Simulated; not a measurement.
**Energy ranking of SmBAs2 structures**

These are results of DFT PBE, scalar-relativistic, plane waves, PAW, and for the lanthanide a 4f-in-core norm-conserving potential, in the program, not measurements. Settings: cutoff 690 eV, Γ-centred meshes spaced at most about 0.3 Å⁻¹, and about 0.25 Å⁻¹ or finer for metals (2π included), Gaussian smearing. No spin polarisation.

Energies over the elements count from the elements' standard structures at the same level, with no fitted energy shifts.

These are static total energies at zero pressure. The comparison covers the computed candidates alone. The reference form of As is held partly by dispersion forces, which this level lacks.

Invented guesses were relaxed alike, and ends that match in structure were merged. ΔE counts from the first row. Coordination counts As atoms around B and Sm (those within 1.25 times the shortest such distance or 1.15 times the sum of covalent radii, 1.27 where that leaves under three; the shortest distance is added where it exceeds 1.18 times the sum of covalent radii). The ends were matched against large subsets of the Crystallography Open Database and the Materials Project, so a missing match doesn't prove that a structure is unreported.

```csv
#,reached from,type and space group,atoms,Å³/atom,coordination,ΔE (meV/atom),gap on mesh (eV),in databases
1,CaH2Pd type (P4/mmm),P4/mmm (No. 123),4,20.8,"Sm 8, B 4",0,0.00,no match
2,random cell,I-4m2 (No. 119),4,29.9,"Sm 4, B 2",76,0.00,no match
3,Mn2SbAs type (P-6m2),P-6m2 (No. 187),4,22.9,"Sm 6, B 6 from 2.8 Å",416,0.00,no match
4,TbErTe2 type (P4/mmm),P4/mmm (No. 123),4,22.5,"Sm 6, B 6 from 2.8 Å",458,0.00,no match
5,random cell,P4/mmm (No. 123),4,39.8,"Sm 4, B 8 from 3.8 Å",1365,0.00,no match
```

The lowest: Space group P4/mmm (No. 123), tetragonal, a = 4.505 Å, c = 4.094 Å. Around Sm lie 8 As at 3.04 Å; around B lie 4 As at 2.25 Å; around As lie 2 B at 2.25 Å and 4 Sm at 3.04 Å. Its energy over the elements is −0.01 eV/atom. The formation energy is too near zero to say whether this cell lies below the elements. An observed structure of this formula, if there is one, may be missing.

```
Sm B As
1.0
     4.50519    0.00000    0.00000
     0.00000    4.50519    0.00000
     0.00000    0.00000    4.09356
Sm B As
1 1 2
Direct
  0.50000 0.50000 0.50000
  0.00000 0.00000 0.00000
  0.50000 0.00000 0.00000
  0.00000 0.50000 0.00000
```

The second: Space group I-4m2 (No. 119), tetragonal, a = 5.798 Å, c = 7.108 Å. Sm is surrounded by 4 As at 2.90 Å and 4 B at 3.40 Å; around B lie 2 As at 1.89 Å and 4 Sm at 3.40 Å; around As lie 1 B at 1.89 Å and 2 Sm at 2.90 Å. Counting As atoms around B and Sm, the first has Sm 8, B 4 and the second has Sm 4, B 2. Cells relaxed within their symmetry can be saddle points. Some types were kept out of the candidates beforehand, so the set may lack a known form.

The lanthanide is trivalent by construction, without f bands, f moments or other valences. The reference runs of the other elements, and any phases without the lanthanide, used 420 eV, which shifts energies against them by under 10 meV/atom. The lanthanide's reference is the lowest of its hcp, dhcp and fcc cells.
